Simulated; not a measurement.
Zr4O:
```xyz
15
Lattice="2.8260 1.6316 10.3747 -2.8260 1.6316 10.3747 0.0000 -3.2632 10.3747" Properties=species:S:1:pos:R:3 pbc="T T T"
Zr    -0.9632     1.6370    19.4745
Zr     0.9632    -1.6370    11.6496
Zr    -0.9361    -1.6527    19.4745
Zr     0.9361     1.6527    11.6496
Zr     1.8993     0.0157    19.4745
Zr    -1.8993    -0.0157    11.6496
Zr    -0.9731    -1.5937    14.2764
Zr     0.9731     1.5937    16.8477
Zr     1.8667    -0.0459    14.2764
Zr    -1.8667     0.0459    16.8477
Zr    -0.8936     1.6396    14.2764
Zr     0.8936    -1.6396    16.8477
O      0.0000     0.0000    15.5621
O      0.0000     0.0000     7.7809
O      0.0000     0.0000    23.3432
```

Relaxed with r²SCAN. Special points in fractions of this cell's reciprocal vectors: Γ (0.000, 0.000, 0.000); T (0.500, 0.500, 0.500); H2 (0.817, 0.183, 0.500); H0 (0.500, -0.183, 0.183); L (0.500, 0.000, 0.000); S0 (0.342, -0.342, 0.000); S2 (0.658, 0.000, 0.342); F (0.500, 0.000, 0.500).

Question: List the band energies nearest the Fermi level at these points for r²SCAN (plane waves, PAW).

Answer: In eV from the Fermi level; about four levels below and three above (degenerate sets whole), none deeper than 8.9 eV; points with the same levels are listed once.

```tsv
k	below	above
Γ	-0.59 -0.59 -0.25 -0.25 -0.22	0.04 0.27 0.27
T	-0.26 -0.20 -0.20 -0.06	0.13 0.13 0.42 0.42
H2	-0.76 -0.69 -0.56 -0.46	0.39 0.42 0.56
L	-0.90 -0.65 -0.62 -0.36	0.11 0.46 0.47
S0	-0.80 -0.71 -0.52 -0.50	0.33 0.48 0.55
F	-0.82 -0.45 -0.20 -0.09	0.46 0.67 0.85
```

Space group R-3. The workflow started from a Materials Project entry (that database holds measured and hypothetical structures alike); the Crystallography Open Database copy checked does not list it. Its standing as an ambient phase is unchecked. Symmetry was held in the r²SCAN relaxation; its stability against distortions is not shown here. No spin polarisation was allowed. Scalar-relativistic: spin–orbit coupling is off unless named, which matters more the heavier the elements.

Potentials: the later of the program's two PAW sets.
